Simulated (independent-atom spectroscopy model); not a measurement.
## NaEuHfSbO₆: microprobe k-ratios

Material: NaEuHfSbO₆, density 7.103 g/cm³ (from a DFT-relaxed cell). Simulated microprobe data: single-scattering Monte Carlo (8000 tracks, Dirac elastic cross sections, Joy-Luo stopping), k-ratios against notional pure-element standards, absorption on the way out, no fluorescence or Coster-Kronig feeding. H to Be give no line. Absorption of lines under 1 keV comes from tables that are poor there, so their k-ratios are uncertain by tens of per cent; lines near an edge of the matrix are ill-defined too.

Beam 25 keV at normal incidence, take-off angle 52.5°.

```csv
line,mass share (%),k-ratio,k / mass fraction,escaping fraction,mean depth (nm)
Na Kα,4.0,0.0162,0.40,0.25,590
Eu Lα,26.6,0.237,0.89,0.88,490
Hf Lα,31.2,0.268,0.86,0.92,450
Sb Lα,21.3,0.177,0.83,0.74,530
O Kα,16.8,0.0820,0.49,0.18,610
```

Run: 0.87 s of CPU time on 1 thread of Intel(R) Xeon(R) Processor @ 2.60GHz (shared host), peak memory 0.87 GiB. The time includes the standards where they had not yet been cached.
